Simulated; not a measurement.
Input:

Input:
```yaml
crystal:
  lattice:
    - [1.8688501358, 1.078981129, 6.1910547172]
    - [-1.8688501358, 1.078981129, 6.1910547172]
    - [0.0, -2.157962258, 6.1910547172]
  atoms:
    - { symbol: Y, position: [0.7418016623, 0.7418016623, 0.7418016623] }
    - { symbol: Y, position: [0.2581983377, 0.2581983377, 0.2581983377] }
    - { symbol: O, position: [0.6211876807, 0.6211876807, 0.6211876807] }
    - { symbol: O, position: [0.3788123193, 0.3788123193, 0.3788123193] }
    - { symbol: F, position: [0.1304333481, 0.1304333481, 0.1304333481] }
    - { symbol: F, position: [0.8695666519, 0.8695666519, 0.8695666519] }
kpoints:
  mp_grid: { grid: [9, 9, 9] }
hamiltonian:
  xc: lda
  pseudopotentials: { paw: { folder: ./paw }, kind: paw }
scf:
  occupations: { method: fixed }
phonons:
  method: dfpt
  response_accuracy: low
  eigenvectors: true
  rigid_motions: translations
  dielectric: true
  raman: true
```

Output (shortened):

```
zone centre: on kpoints.mp_grid the ground state, and the responses unless they are solved on pairs of k-points, stand on 205 of the mesh's 729 k-points, …
Pseudopotentials: kind: paw
Pseudopotential: Y, paw, valence charge 11
Pseudopotential: O, paw, valence charge 6
Pseudopotential: F, paw, valence charge 7
Functional definition: SPW92
Crystal: 6 atoms, lattice volume = 74.904 Å³
Basis set: ecut = 420 eV, 1455 PW (Γ), exchange–correlation on 90×90×90 points (8 copies of the dense FFT grid, shifted against one another)
Bands: 30, of which v1, the nominal top of the filled ones, is band 24 counted from 1 (23 counted from 0)
Symmetry: 12 space group operations
k-points: 205 of 729 (irreducible under 2 space group operations, time reversal used)
PAW frozen core: Y, regenerated for the run's functional, and the local potential with it
PAW frozen core: O, regenerated for the run's functional, and the local potential with it
PAW frozen core: F, regenerated for the run's functional, and the local potential with it
Initial density: superposition of atomic densities (chi_scale 0.1, normalization cell, long waves kept (reshape's long-wave potential 0.33 eV rms))
Initial wavefunctions: pseudopotential atomic-orbital guess
Eigensolver: davidson
Functional: x = slater, c = lda
all-band conjugate gradients solve this SCF's bands
SCF 1 converged in 12 iterations: F = -10202.647417 eV  dr2 = 6.25e-11
── the response to a field inside a basis, on 10×10×10 k-points: an SCF that follows is theirs, and a resumed run solves both again ──
Crystal: 6 atoms, lattice volume = 74.904 Å³
Bands: 25, of which v1, the nominal top of the filled ones, is band 24 counted from 1 (23 counted from 0)
k-points: 110 of 1000
Initial density: handed on by an earlier stage of this run
Initial wavefunctions: pseudopotential atomic-orbital guess (no wavefunctions were taken with the density)
Eigensolver: Dense (110 Hₖ)
all-band conjugate gradients don't solve this SCF's bands (scf.eigensolver.kind)
SCF 1 converged in 7 iterations: F = -10202.636235 eV  dr2 = 1.68e-11
SCF converged after 12 iterations
Free energy (F): -10202.647417 eV
Harris-Foulkes:  -10202.647417 eV  (|F-HF|=4.18e-11)
Internal energy: -10202.647417 eV  (E = F + TS)
E sigma→0 (E₀):  -10202.647417 eV
Fermi energy:    8.556977 eV
--- Per-component energies (eV) ---
  E_band       = -188.630200
  E_kinetic    = 1371.203311
  E_local      = -2642.405714  (includes V_loc(G=0)·N_el)
  E_nonlocal   = 346.497381
  E_hartree    = 924.702536
  E_xc         = -652.023275
  E_vxc        = -794.759829  (∫ρ·V_xc dr)
  E_paw        = -6116.408167  (= ΣΔE_a)
  E_vpaw       = -318.573384  (= ΣTr[D̂ρ^β])
  E_aug_tail   = 0.003048  (compensation charges beyond the density's cutoff)
  E_ewald      = -3435.296053
  E_core_change = 1.079517  (= ΣΔE_core)
  E_smearing   =  0.000000  (= −TS)
  E_closure    =  0.000000  (closes the sum)
  Σ components = -10202.647417   (vs F -10202.647417, Δ=0.00e0)
--- Band table (eV; the first three rows and the last of 205) ---
  k-point 0: bands = ["-30.7264", "-30.6461", "-14.0931", "-12.9482", "-11.0345", "-10.7358", "-10.7358", "-10.6321", "-10.6232", "-10.6232", "-6.4813", "-6.1477", "3.7018", "3.8235", "3.8235", "4.7468", "4.7468", "4.9420", "6.7365", "6.9801", "6.9801", …
  k-point 1: bands = ["-30.7187", "-30.6430", "-14.0747", "-13.0239", "-11.2545", "-10.7821", "-10.7501", "-10.6427", "-10.6394", "-10.4400", "-6.3870", "-6.1035", "3.6996", "3.8520", "3.9359", "4.7942", "4.8470", "4.8536", "6.7886", "6.9393", "7.0059", …
  k-point 2: bands = ["-30.6982", "-30.6358", "-14.0273", "-13.2131", "-11.5345", "-10.9464", "-10.7859", "-10.6800", "-10.6309", "-10.2491", "-6.1522", "-5.9785", "3.7422", "3.9211", "4.0326", "4.7509", "4.9960", "5.0965", "6.4612", "6.8562", "7.1308", …
  k-point 204: bands = ["-30.7021", "-30.6598", "-14.0449", "-13.0166", "-11.5107", "-10.7951", "-10.7335", "-10.6567", "-10.6293", "-10.1404", "-6.4127", "-6.2133", "3.9000", "3.9828", "4.0559", "4.7248", "4.8652", "4.9625", "6.4852", "6.7736", "6.9512", …
  band table: 30 of 30 bands, residual norms ≤ 1.0e-3 eV
--- Phonons (Γ-DFPT): 6 representative perturbations + reference, on 205 of 729 k-points (Σ response iterations 20) ---
  k mesh reduced under 2 symmetry operations, with k and −k counted as one. Each operation leaves every solved perturbation unchanged …
  ASR residual: 2.860e-4 → 0.000e0 eV/Å²; symmetrization residual: 7.212e-5 eV/Å²
  ASR residual per site (eV/Å²): 4.11e-5 4.11e-5 2.08e-4 2.08e-4 2.86e-4 2.86e-4
  Γ frequencies (cm⁻¹): 0.00 0.00 0.00 139.62 139.62 241.78 241.78 249.64 263.03 315.70 315.70 364.22 430.84 430.84 477.52 477.52 481.45 491.99
  ε∞ (high-frequency dielectric tensor):
        3.588520     0.000000     0.000000
        0.000000     3.588520     0.000000
        0.000000     0.000000     3.337897
  ε⁰ (static dielectric tensor: ions relaxed, cell fixed):
       12.424901     0.000000     0.000000
        0.000000    12.424901     0.000000
        0.000000     0.000000    11.522819
  ε⁰ − ε∞ (ionic part):
        8.836381     0.000000     0.000000
        0.000000     8.836381     0.000000
        0.000000     0.000000     8.184922
  softest optical mode at Γ: 139.62 cm⁻¹; the repairs (sum rule, projections) moved no ω² at Γ by more than (5.11 cm⁻¹)²
  Born effective charges Z* (e; rows j = field, columns β = displacement):
    site 0:
         3.77960    0.00000    0.00000
         0.00000    3.77960    0.00000
         0.00000    0.00000    3.55661
    site 1:
         3.77960    0.00000    0.00000
         0.00000    3.77960    0.00000
         0.00000    0.00000    3.55661
    site 2:
        -2.42459    0.00000    0.00000
         0.00000   -2.42459    0.00000
         0.00000    0.00000   -1.88203
    site 3:
        -2.42459    0.00000    0.00000
         0.00000   -2.42459    0.00000
         0.00000    0.00000   -1.88203
    site 4:
        -1.35501    0.00000    0.00000
         0.00000   -1.35501    0.00000
         0.00000    0.00000   -1.67458
    site 5:
        -1.35501    0.00000    0.00000
         0.00000   -1.35501    0.00000
         0.00000    0.00000   -1.67458
  Z* charge neutrality: 1.858e-5 e pre-enforcement
  k-mesh period / interband length: 33.6 Å / 1.07 Å = 31.35 at k = (0.0000, 0.0000, 0.0000), direct gap 5.807 eV — 14 or more, which is no proof of convergence
  Raman tensors (in the event stream and the table raman_tensors.tsv) …
  optical modes at Γ without the LO–TO term, one row a degenerate level:
      ω (cm⁻¹)  modes    IR ((D/Å)²/amu)  static Raman (Å⁴/amu)  depolarisation
        139.62      2             0.0000                 4.1452           0.750
        241.78      2            26.4575                 0.0000               —
        249.64      1             0.0000                 6.3812           0.001
        263.03      1            18.4054                 0.0000               —
        315.70      2             0.0000                 5.0896           0.750
        364.22      1             0.0000                 0.2906           0.500
        430.84      2            31.1973                 0.0000               —
        477.52      2             0.0000                53.5172           0.750
        481.45      1             0.0000                 9.2617           0.665
        491.99      1             5.1855                 0.0000               —
  optical modes at Γ + LO–TO along q̂ = [1.0000, 0.0000, 0.0000]:
      ω (cm⁻¹)  modes    IR ((D/Å)²/amu)  static Raman (Å⁴/amu)  depolarisation
        139.62      2             0.0000                 4.1452           0.750
        241.78      1            13.2288                 0.0000               —
        249.64      1             0.0000                 6.3812           0.001
        263.03      1            18.4054                 0.0000               —
        315.70      2             0.0000                 5.0896           0.750
        317.91      1             1.6773                 0.0000               —
        364.22      1             0.0000                 0.2906           0.500
        430.84      1            15.5987                 0.0000               —
        477.52      2             0.0000                53.5172           0.750
        481.45      1             0.0000                 9.2617           0.665
        491.99      1             5.1855                 0.0000               —
        609.72      1            27.1502                 0.0000               —
  optical modes at Γ + LO–TO along q̂ = [0.0000, 1.0000, 0.0000]:
      ω (cm⁻¹)  modes    IR ((D/Å)²/amu)  static Raman (Å⁴/amu)  depolarisation
        139.62      2             0.0000                 4.1452           0.750
        241.78      1            13.2288                 0.0000               —
        249.64      1             0.0000                 6.3812           0.001
        263.03      1            18.4054                 0.0000               —
        315.70      2             0.0000                 5.0896           0.750
        317.91      1             1.6773                 0.0000               —
        364.22      1             0.0000                 0.2906           0.500
        430.84      1            15.5987                 0.0000               —
        477.52      2             0.0000                53.5172           0.750
        481.45      1             0.0000                 9.2617           0.665
        491.99      1             5.1855                 0.0000               —
        609.72      1            27.1502                 0.0000               —
  optical modes at Γ + LO–TO along q̂ = [0.0000, 0.0000, 1.0000]:
      ω (cm⁻¹)  modes    IR ((D/Å)²/amu)  static Raman (Å⁴/amu)  depolarisation
        139.62      2             0.0000                 4.1452           0.750
        241.78      2            26.4575                 0.0000               —
        249.64      1             0.0000                 6.3812           0.001
        315.70      2             0.0000                 5.0896           0.750
        364.22      1             0.0000                 0.2906           0.500
        409.46      1             4.8470                 0.0000               —
        430.84      2            31.1973                 0.0000               —
        477.52      2             0.0000                53.5172           0.750
        481.45      1             0.0000                 9.2617           0.665
        587.23      1            18.7440                 0.0000               —
```

Cost: about 25 core-minutes (a rough figure) on shared cores.

Space group R-3m. The workflow started from a Materials Project entry (that database holds measured and hypothetical structures alike); the Crystallography Open Database files this formula in space group No. 166, but the cells were not matched. Its standing as an ambient phase is unchecked. The cell was relaxed with LDA under the symmetry of its start; its stability against distortions is not shown here. The run is not spin-polarised. Scalar-relativistic: spin–orbit coupling is off unless named, which matters more the heavier the elements.

Potentials: the earlier of the program's two PAW sets. The files were generated under PBE; for other functionals the program regenerates the frozen cores, and for LDA and PBEsol the local potential too.

The program is a plane-wave DFT code.
